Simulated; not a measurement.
Input:

Input:
```yaml
crystal:
  lattice:
    - [4.2357382019, 0.0, 0.0]
    - [0.0, 4.2357382019, 0.0]
    - [0.0, 0.0, 2.6899747284]
  atoms:
    - { symbol: Si, position: [0.5, 0.5, 0.5] }
    - { symbol: Si, position: [0.0, 0.0, 0.0] }
    - { symbol: O, position: [0.6930185872, 0.6930185872, 0.0] }
    - { symbol: O, position: [0.3069814128, 0.3069814128, 0.0] }
    - { symbol: O, position: [0.8069814128, 0.1930185872, 0.5] }
    - { symbol: O, position: [0.1930185872, 0.8069814128, 0.5] }
kpoints:
  mp_grid: { grid: [7, 7, 10] }
  band_path:
    path:
      - [[0.0, 0.0, 0.0], [0.0, 0.5, 0.0], [0.5, 0.5, 0.0], [0.0, 0.0, 0.0], [0.0, 0.0, 0.5], [0.0, 0.5, 0.5], [0.5, 0.5, 0.5], [0.0, 0.0, 0.5]]  # Γ-X-M-Γ-Z-R-A-Z
      - [[0.0, 0.5, 0.0], [0.0, 0.5, 0.5]]  # X-R
      - [[0.5, 0.5, 0.0], [0.5, 0.5, 0.5]]  # M-A
      - [VBM, CBM]
    npoints: 12
basis: { xc_grid: 2 }
hamiltonian:
  xc: pbe
  pseudopotentials: { paw: { folder: ./paw }, kind: paw }
scf:
  n_extra_bands: 12
  convergence: { dr2_threshold: 0.0000000001 }
  occupations: { method: fixed }
checkpoint: { write: static.run }
output:
  forces: true
  stress: true
  eigenvalues: true
  cutoff_correction: 700 eV
  dos:
    e_range: [-15.0, 12.0]
    de: 0.05
    nscf_kmesh: { grid: [10, 10, 15] }
    projected: { site_lists: { cell: [O, Si] } }
```

Output (shortened):

```
Pseudopotential: Si, paw, valence charge 4
Pseudopotential: O, paw, valence charge 6
Functional definition: PBE
Crystal: 6 atoms, lattice volume = 48.262 Å³
Basis set: ecut = 420 eV, 961 PW (Γ), exchange–correlation on 60×60×36 points (8 copies of the dense FFT grid, shifted against one another)
Bands: 28, of which v1, the nominal top of the filled ones, is band 16 counted from 1 (15 counted from 0)
Symmetry: 16 space group operations
Space group: P42/mnm (ITA 136), of the structure as read, at distance tolerance 3.6e-5 Å
k-points: 60 of 490
SCF iter   1: F=—  HF=-3549.174935 eV  |F-HF|=—  |Δ(HF+E_count)|=         —  Δρ=1.43e-1  dr2=8.08e0  ethr=3.10e-3  ⟨swp⟩=4.4  Hψ=6966  notcnv=0  defer=596
preconditioner: auto → none
SCF iter   2: F=—  HF=-3547.174632 eV  |F-HF|=—  |Δ(HF+E_count)|=    2.00e0  Δρ=6.62e-2  dr2=7.96e-1  ethr=3.10e-3  ⟨swp⟩=3.0  Hψ=3550  notcnv=0  defer=571
SCF iter   3: F=—  HF=-3547.012588 eV  |F-HF|=—  |Δ(HF+E_count)|=   1.62e-1  Δρ=2.34e-2  dr2=9.57e-2  ethr=2.49e-3  ⟨swp⟩=2.6  Hψ=2824  notcnv=0  defer=599
SCF iter   4: F=—  HF=-3547.043741 eV  |F-HF|=—  |Δ(HF+E_count)|=   3.12e-2  Δρ=1.69e-3  dr2=5.42e-4  ethr=2.99e-4  ⟨swp⟩=2.1  Hψ=1515  notcnv=0  defer=600
SCF iter   5: F=—  HF=-3547.044207 eV  |F-HF|=—  |Δ(HF+E_count)|=   4.65e-4  Δρ=2.12e-4  dr2=6.46e-6  ethr=1.69e-6  ⟨swp⟩=2.0  Hψ=2228  notcnv=0  defer=600
SCF iter   6: F=—  HF=-3547.044111 eV  |F-HF|=—  |Δ(HF+E_count)|=   9.55e-5  Δρ=2.87e-5  dr2=1.83e-7  ethr=2.02e-8  ⟨swp⟩=2.0  Hψ=2211  notcnv=0  defer=425
SCF iter   7: F=—  HF=-3547.044111 eV  |F-HF|=—  |Δ(HF+E_count)|=   3.08e-7  Δρ=4.01e-6  dr2=2.71e-9  ethr=5.73e-10  ⟨swp⟩=2.0  Hψ=2098  notcnv=0  defer=423
SCF iter   8: F=-3547.044111 eV  HF=-3547.044111 eV  |F-HF|=4.77e-11  |Δ(HF+E_count)|=   3.27e-9  Δρ=4.75e-7  dr2=8.37e-11  ethr=1.00e-12  ⟨swp⟩=11.8  Hψ=11337  notcnv=0
SCF 1 converged in 8 iterations: F = -3547.044111 eV  dr2 = 8.37e-11
NSCF: frozen V_eff on 40 k-points
NSCF: frozen V_eff on 40 k-points
NSCF: frozen V_eff on 40 k-points
NSCF: frozen V_eff on 3 k-points
NSCF: frozen V_eff on 5 k-points
NSCF: frozen V_eff on 5 k-points
NSCF: frozen V_eff on 5 k-points
NSCF: frozen V_eff on 5 k-points
NSCF: frozen V_eff on 5 k-points
NSCF: frozen V_eff on 124 k-points
NSCF: frozen V_eff on 168 k-points
SCF converged after 8 iterations
Free energy (F): -3547.044111 eV
Harris-Foulkes:  -3547.044111 eV  (|F-HF|=4.77e-11)
Internal energy: -3547.044111 eV  (E = F + TS)
E sigma→0 (E₀):  -3547.044111 eV
Estimated correction to a cutoff of 700 eV: -0.016589 eV
Fermi energy:    9.958972 eV
--- Per-component energies (eV) ---
  E_band       = 51.734880
  E_kinetic    = 783.474951
  E_local      = -1229.534392  (includes V_loc(G=0)·N_el)
  E_nonlocal   = 249.021303
  E_hartree    = 449.424981
  E_xc         = -404.323562
  E_vxc        = -468.611874  (∫ρ·V_xc dr)
  E_paw        = -1677.690818  (= ΣΔE_a)
  E_vpaw       = -181.468207  (= ΣTr[D̂ρ^β])
  E_aug_tail   = 0.003233  (compensation charges beyond the density's cutoff)
  E_ewald      = -1717.419806
  E_smearing   =  0.000000  (= −TS)
  E_closure    = 0.000000  (closes the sum)
  Σ components = -3547.044111   (vs F -3547.044111, Δ=0.00e0)
  [band-id]    e_kinetic+e_local+e_nonlocal+2·e_hartree+e_vxc+e_vpaw+e_augmentation_tail = 51.734975   (vs E_band 51.734880, Δ=9.54e-5)
--- Forces (eV/Å), atoms counted from 1 ---
  atom   1  Si     0.00000000     0.00000000     0.00000000
  atom   2  Si     0.00000000     0.00000000     0.00000000
  atom   3  O      0.00000492     0.00000492     0.00000000
  atom   4  O     -0.00000492    -0.00000492     0.00000000
  atom   5  O     -0.00000492     0.00000492     0.00000000
  atom   6  O      0.00000492    -0.00000492     0.00000000
  max |Σ_I F_I| component: 8.67e-19 eV/Å
--- Stress (GPa, compression-positive) ---
        0.006819       0.000000       0.000000
        0.000000       0.006819       0.000000
        0.000000       0.000000      -0.006952
  P = ⅓ Tr σ = 0.0022 GPa (0.022 kbar)
--- Band table (eV; the first three rows and the last of 60) ---
  k-point 0: bands = ["-12.2329", "-8.7844", "-8.7844", "-8.6114", "-0.6382", "3.7389", "3.7389", "4.0363", "4.7604", "5.0168", "6.9515", "6.9515", "7.4628", "9.1075", "9.1075", "9.9590", "15.0103", "16.6015", "18.2799", "18.2799", "21.0670", "21.4930", …
  k-point 1: bands = ["-12.1045", "-8.7183", "-8.7183", "-8.5937", "-0.5888", "3.8494", "3.8494", "4.1778", "4.3866", "4.8398", "6.5019", "6.5019", "6.9623", "9.0183", "9.0183", "9.8497", "15.5180", "17.2923", "18.8503", "18.8503", "20.4219", "22.1790", …
  k-point 2: bands = ["-11.7300", "-8.5826", "-8.5379", "-8.5379", "-0.4706", "3.6584", "4.1682", "4.1682", "4.1735", "4.5941", "5.4702", "5.4702", "6.0155", "8.7319", "8.7319", "9.5049", "16.5265", "18.8250", "19.9512", "20.1972", "20.1972", "23.0415", …
  k-point 59: bands = ["-9.3813", "-9.3648", "-8.2261", "-8.1980", "-0.5028", "-0.3944", "2.1306", "2.1679", "4.6845", "5.4437", "5.6298", "6.3205", "8.1041", "8.1454", "8.4182", "8.5283", "16.8780", "16.9010", "20.6415", "20.7484", "21.5370", "21.6644", …
```

Cost: around 14 core-seconds (rough) on shared cores.

Space group P4_2/mnm (rutile). This is a known high-pressure phase of the composition, computed here at zero pressure and temperature. Symmetry was held in the PBE relaxation; its stability against distortions is not shown here.

Potentials: the earlier of the program's two PAW sets.

The program is a plane-wave DFT code.
